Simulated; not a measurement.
Computed properties of YCuO2

YCuO2:
```xyz
4
Lattice="1.7664 1.0198 5.6665 -1.7664 1.0198 5.6665 0.0000 -2.0396 5.6665" Properties=species:S:1:pos:R:3 pbc="T T T"
Y      0.0000     0.0000     8.4998
Cu     0.0000     0.0000     0.0000
O      0.0000     0.0000     1.8085
O      0.0000     0.0000    15.1911
```

Space group R-3m (No. 166); conventional cell a = 3.533 Å, b = 3.533 Å, c = 17.000 Å, α = 90.00°, β = 90.00°, γ = 120.00°.

Method: r²SCAN (plane waves, PAW). The cell and atoms are relaxed at this level. Other levels are named where they apply.

Cell and energy:

```yaml
volume_per_atom: 15.31 Å³
density: 5.00 g/cm³
Formation energy from the elements (no fitted shifts): -2.58 eV/atom
```

Electronic structure:

```yaml
band_gap: 2.92 eV (indirect)
valence_band_maximum: on the H0–L line, 23 % of the way from H0 (k = 0.146, -0.500, -0.146 in fractions of the reciprocal vectors)
conduction_band_minimum: at L (3 equivalent valleys)
smallest_direct_gap_on_the_standard_path: 2.95 eV
electron_effective_mass: 0.37, 1.0, 1.2 mₑ (principal values)
Electron effective mass with spin–orbit coupling: 0.37, 1.0, 1.2 mₑ (principal values)
hole_effective_mass: 1.4, 5.9, 7.3 mₑ (principal values)
Hole effective mass with spin–orbit coupling: 1.3, 5.4, 8.5 mₑ (principal values)
HSE06 gap on the r²SCAN cell: 3.91 eV
Gap with spin–orbit coupling: 2.89 eV
```

Mechanics:

```yaml
Bulk modulus (Birch–Murnaghan fit): 1240 kbar
Pressure derivative B′: 4.0
Elastic constants (relaxed ions, GPa): C11 = 192, C12 = 68.2, C13 = 93.4, C14 = -2.1, C33 = 288, C44 = 14.6
mechanical_stability: stable (all eigenvalues of C positive)
hill_bulk_and_shear_moduli: 128 and 36.6 GPa
Young's modulus: 100 GPa
Poisson's ratio: 0.37
debye_temperature_from_the_elastic_constants: 365 K
```

Charges:

```yaml
bader_charges: Y +2.23, Cu +0.54, O -1.39 e
```

The workflow started from a Materials Project entry (that database holds measured and hypothetical structures alike); the Crystallography Open Database copy checked does not list it. Whether it is the stable phase at ambient conditions was not checked. The r²SCAN relaxation kept the symmetry of its start; whether a distortion lowers the energy is not shown. The run is not spin-polarised. No Hubbard U is applied. The references are the lowest solids computed at this level, not always the standard phases (solids in place of the gases). Spin–orbit coupling is left out wherever it is not named.

Potentials: the later of the program's two PAW sets.
